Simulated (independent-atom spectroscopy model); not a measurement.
Calculated: angle-resolved photoelectron peak ratio of a uniform film on a substrate, with effective attenuation lengths from TPP-2M inelastic mean free paths (nominal band gaps) corrected for elastic scattering by the single-scattering albedo, Dirac-Hartree-Slater cross sections, magic-angle geometry in the dipole approximation. Angles are from the surface normal. Film Nb (8.35 g/cm³) on Si (2.33 g/cm³), photon energy 1253.6 eV, peaks Nb 3d5/2 (film) and Si 2s (substrate).

Attenuation lengths: 1.50 nm for the film peak in the film, 1.57 nm for the substrate peak in the film and 2.33 nm in the substrate.

Question: The model is R = R∞·[1 − exp(−d/(L_f cos θ))]/exp(−d/(L_s cos θ)), with L_f and L_s the lengths of the film and substrate peaks in the film, and R∞ = 4.016 the ratio of the two bulk signals. How thick is the film?

```csv
emission angle (°),film/substrate ratio
0,1.04
10,1.06
20,1.12
30,1.22
40,1.41
45,1.54
50,1.73
55,1.98
```

Answer: d = 0.35 nm. At normal emission 1 − exp(−d/L_f) = 0.208 and exp(−d/L_s) = 0.800, which gives R ≈ 1.04.
